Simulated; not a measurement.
According to DFT-LDA with PAW potentials, SrZrO3 in the cubic perovskite structure (Pm-3m) relaxes to a = 4.096 Å. Sr has 12 nearest neighbours from 2.90 Å (cuboctahedral); Zr has 6 nearest neighbours from 2.05 Å (octahedral). Its formation energy from the elements is -3.42 eV/atom, with no fitted shifts.

The Kohn–Sham gap is 3.32 eV (indirect). The valence maximum lies at R and the conduction minimum at Γ.

An equation-of-state fit gives a bulk modulus of 177 GPa. The relaxed-ion elastic constants in GPa are C11 = 372, C12 = 79.1, C44 = 75.7. The elastic constants imply a Debye temperature near 587 K. Perturbation theory gives ε∞ = 4.62. Born charges are Sr +2.57, Zr +5.99, O -2.85 e. The phonon dispersion is unstable, down to 194i cm⁻¹. Without the LO–TO term the highest mode at Γ lies at 595 cm^-1.

The first step of the workflow began from a Materials Project structure, measured or hypothetical; the Crystallography Open Database files this formula in space group No. 221, but the cells were not matched. Whether it is the stable phase at ambient conditions was not checked. Symmetry was held in the LDA relaxation. The run is not spin-polarised. The references are the lowest solids computed at this level, not always the standard phases (solids in place of the gases). Scalar-relativistic: spin–orbit coupling is off unless named, which matters more the heavier the elements.

Potentials: the later of the program's two PAW sets.
